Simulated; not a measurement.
KYO2:
```xyz
4
Lattice="1.7395 1.0043 6.2510 -1.7395 1.0043 6.2510 0.0000 -2.0086 6.2510" Properties=species:S:1:pos:R:3 pbc="T T T"
K      0.0000     0.0000     0.0000
Y      0.0000     0.0000     9.3764
O      0.0000     0.0000     4.2830
O      0.0000     0.0000    14.4699
```

Relaxed with PBE. Special points in fractions of this cell's reciprocal vectors: Γ (0.000, 0.000, 0.000); T (0.500, 0.500, 0.500); H2 (0.816, 0.184, 0.500); H0 (0.500, -0.184, 0.184); L (0.500, 0.000, 0.000); S0 (0.342, -0.342, 0.000); S2 (0.658, 0.000, 0.342); F (0.500, 0.000, 0.500).

**Question.** List the band energies nearest the valence-band maximum at these points for the unnamed program at the PBE level (PAW).

**Answer.** In eV from the valence-band maximum; about four levels below and three above (degenerate sets whole), none deeper than 8.9 eV; points with the same levels are listed once.

```tsv
k	below	above
Γ	-1.73 -1.73 -0.22 0.00 0.00	4.14 6.08 6.08
T	-1.69 -1.69 -0.90 -0.08 -0.08	5.21 5.80 6.23 6.23
H2	-1.39 -0.86 -0.86 -0.42	5.31 6.28 6.79
L	-1.16 -0.92 -0.59 -0.39	4.92 5.85 6.84
S0	-1.42 -0.88 -0.84 -0.41	5.34 6.43 6.60
F	-1.16 -0.91 -0.29 -0.25	4.05 6.42 7.61
```

Space group R-3m. The workflow started from a Materials Project entry (that database holds measured and hypothetical structures alike); the Crystallography Open Database copy checked does not list it. Whether it is the stable phase at ambient conditions was not checked. The cell was relaxed with PBE under the symmetry of its start; whether a distortion lowers the energy is not shown. No spin polarisation was allowed. Scalar-relativistic: spin–orbit coupling is off unless named, which matters more the heavier the elements.

Potentials: the later of the program's two PAW sets.
